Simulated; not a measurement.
Relaxed Ga$_{2}$Se$_{3}$ (space group Cc):

```yaml
crystal:
  lattice:
    - [3.28253, -5.73626, 0.00000]
    - [3.28253, 5.73626, 0.00000]
    - [-2.13731, 0.00000, 6.20920]
  atoms:
    - { symbol: Ga, position: [0.78124, 0.27754, 0.50478] }
    - { symbol: Ga, position: [0.27754, 0.78124, 0.00478] }
    - { symbol: Ga, position: [0.41508, 0.58658, 0.50127] }
    - { symbol: Ga, position: [0.58658, 0.41508, 0.00127] }
    - { symbol: Se, position: [0.59637, 0.75273, 0.89026] }
    - { symbol: Se, position: [0.75273, 0.59637, 0.39026] }
    - { symbol: Se, position: [0.04649, 0.20753, 0.35694] }
    - { symbol: Se, position: [0.20753, 0.04649, 0.85694] }
    - { symbol: Se, position: [0.37355, 0.90334, 0.39435] }
    - { symbol: Se, position: [0.90334, 0.37355, 0.89435] }
```

The atoms are displaced by Q × the pattern below (from a DFPT mode at Γ, largest move 1; Q in Å), at fixed cell.

```json
[
 {"atom": "Ga1", "x": "-0.083", "y": "-0.069", "z": "-0.895"},
 {"atom": "Ga2", "x": "0.083", "y": "-0.069", "z": "0.895"},
 {"atom": "Ga3", "x": "-0.211", "y": "-0.044", "z": "0.660"},
 {"atom": "Ga4", "x": "0.211", "y": "-0.044", "z": "-0.660"},
 {"atom": "Se5", "x": "0.457", "y": "0.078", "z": "0.551"},
 {"atom": "Se6", "x": "-0.457", "y": "0.078", "z": "-0.551"},
 {"atom": "Se7", "x": "0.132", "y": "-0.250", "z": "-0.263"},
 {"atom": "Se8", "x": "-0.132", "y": "-0.250", "z": "0.263"},
 {"atom": "Se9", "x": "-0.558", "y": "0.272", "z": "0.784"},
 {"atom": "Se10", "x": "0.558", "y": "0.272", "z": "-0.784"}
]
```

These are LDA (plane waves to 420 eV, PAW, scalar-relativistic) values and carry that method's errors. k mesh 6×6×6 (Γ-centred), Fermi-Dirac smearing 0.05 eV. E stands for the smeared free energy. Ga2Se3 was relaxed with its symmetry unable to fall. The zero of ΔE is the undisplaced structure.

```json
[
 {"Q (Å)": "-0.2800", "ΔE (meV/cell)": "508"},
 {"Q (Å)": "-0.2333", "ΔE (meV/cell)": "353"},
 {"Q (Å)": "-0.1867", "ΔE (meV/cell)": "227"},
 {"Q (Å)": "-0.1400", "ΔE (meV/cell)": "128"},
 {"Q (Å)": "-0.0933", "ΔE (meV/cell)": "withheld"},
 {"Q (Å)": "-0.0467", "ΔE (meV/cell)": "14"},
 {"Q (Å)": "0.0000", "ΔE (meV/cell)": "0"},
 {"Q (Å)": "0.0467", "ΔE (meV/cell)": "14"},
 {"Q (Å)": "0.0933", "ΔE (meV/cell)": "withheld"},
 {"Q (Å)": "0.1400", "ΔE (meV/cell)": "128"},
 {"Q (Å)": "0.1867", "ΔE (meV/cell)": "227"},
 {"Q (Å)": "0.2333", "ΔE (meV/cell)": "353"},
 {"Q (Å)": "0.2800", "ΔE (meV/cell)": "508"}
]
```

Problem. Fit an even polynomial form (powers 2, 4) to the given rows and predict ΔE at Q = 0.0933.

Solution. Least squares on the 11 given rows: ΔE = (6530)·Q² + (-667.0)·Q⁴, in meV/cell with Q in Å; root-mean-square residual 0.3 meV/cell. At 0.0933 the fit gives 57 meV/cell; the calculation gives 57 meV/cell, the same to the digits shown. The quadratic term alone would give 57 meV/cell.

(A displaced cell: forces are minus the slopes of the energy, force constants its curvatures, and phonons follow from these.)
